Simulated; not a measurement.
GaP (zinc blende, F-43m) at seven volumes, plane-wave PAW PBE, scaled uniformly. One row is withheld.

| V (Å³/atom) | P (GPa) | gap on the k-mesh (eV) |
|---|---|---|
| 18.987 | 8.96 | 1.47 |
| 19.613 | 5.47 | 1.54 |
| 20.239 | ? | ? |
| 20.865 | 0.01 | 1.58 |
| 21.491 | -2.12 | 1.34 |
| 22.117 | -3.91 | 1.11 |
| 22.743 | -5.42 | 0.89 |

### Question
Fit the shown pressures and predict the withheld one.

### Answer
P = (3/2)B₀(x^(7/2) − x^(5/2))[1 + (3/4)(B′ − 4)(x − 1)] with x = (V₀/V)^(2/3). Least squares on the six rows gives V₀ = 20.867 Å³/atom, B₀ = 76.6 GPa, B′ = 4.54. At V = 20.239, x = 1.0206 and P = 2.51 GPa. The run itself gave 2.51 GPa.

### Question
Do the same for the gap.

### Answer
A parabola in y = ln(V/V₀) gives E_g = 1.52 + (-3.7)y + (-45)y² eV; at y = -0.0306 that is 1.59 eV. The run gave 1.60 eV, but the close match is partly luck. The gap has a kink, not a smooth maximum: in compressed cells the conduction-band minimum lies near X and the gap grows slowly with volume, while in expanded cells it lies at Γ and the gap falls steeply. The parabola smooths over this crossing and gives 1.52 eV at V₀, where the table has 1.58 eV. Each branch is better fitted on its own.

The cell was relaxed with PBE under the symmetry of its start; phonons on a q-mesh show no instability. Spin–orbit coupling is left out wherever it is not named.

Potentials: the later of the program's two PAW sets.
